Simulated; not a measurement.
**Question.** Monolayer Nb₂OSeTe (V2Se2O-type, P4mm in the vacuum cell, 5 atoms) is relaxed with PBE (plane waves, PAW). What in-plane lattice and thickness result?

**Answer.** a = 4.125 Å; 3.86 Å between the outermost nuclei.

Electronic character: metallic. Work function: 4.10 eV on the Te side, 4.78 eV on the Se side. Step of the vacuum level across the layer: 0.68 eV. Gap with spin–orbit coupling: none. Highest zone-centre frequency: 510 cm⁻¹. Dynamical stability at Γ: no clearly imaginary mode.

The layer was typed in or built on a layer type; whether it exists free-standing was not checked. Symmetry was held in the PBE relaxation. The workflow began spin-polarised and lost its moments. As this level gives no gap, phonon frequencies hold no LO–TO term and depend on the k-mesh and smearing (Fermi–Dirac, 0.1 eV here). Spin–orbit coupling is left out wherever it is not named.

Potentials: the later of the program's two PAW sets.
